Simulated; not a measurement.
SrO:
```
CELL_PARAMETERS angstrom
      3.58076     0.00000     0.00000
      0.00000     3.58076     0.00000
      0.00000     0.00000    31.00000
ATOMIC_POSITIONS crystal
  Sr 0.00000 0.50000 0.45843
  O  0.50000 0.00000 0.46166
  O  0.00000 0.50000 0.53834
  Sr 0.50000 0.00000 0.54157
```
Free-standing layer in the xy plane with vacuum along z and no interaction between images.

Relaxed with PBE. Special points in fractions of this cell's reciprocal vectors: M (0.500, 0.500, 0.000); Γ (0.000, 0.000, 0.000); X (0.000, 0.500, 0.000).

Problem. List the band energies nearest the valence-band maximum at these points for DFT-PBE with PAW potentials.

Solution. In eV from the valence-band maximum; about four levels below and three above (degenerate sets whole), none deeper than 8.9 eV; … stands for higher levels left out; points with the same levels are listed once.

```json
[
 {"k": "M", "below": "-0.49 -0.49 -0.12 -0.12", "above": "…"},
 {"k": "Γ", "below": "-0.13 -0.13 0.00 0.00", "above": "2.04 2.56 …"},
 {"k": "X", "below": "-1.12 -1.12 -0.89 -0.89", "above": "…"}
]
```

Space group P4/nmm (square). The layer was typed in or built on a layer type; whether it exists free-standing was not checked. The PBE relaxation kept the symmetry of its start; its stability against distortions is not shown here. Scalar-relativistic: spin–orbit coupling is off unless named, which matters more the heavier the elements.

Potentials: the later of the program's two PAW sets.
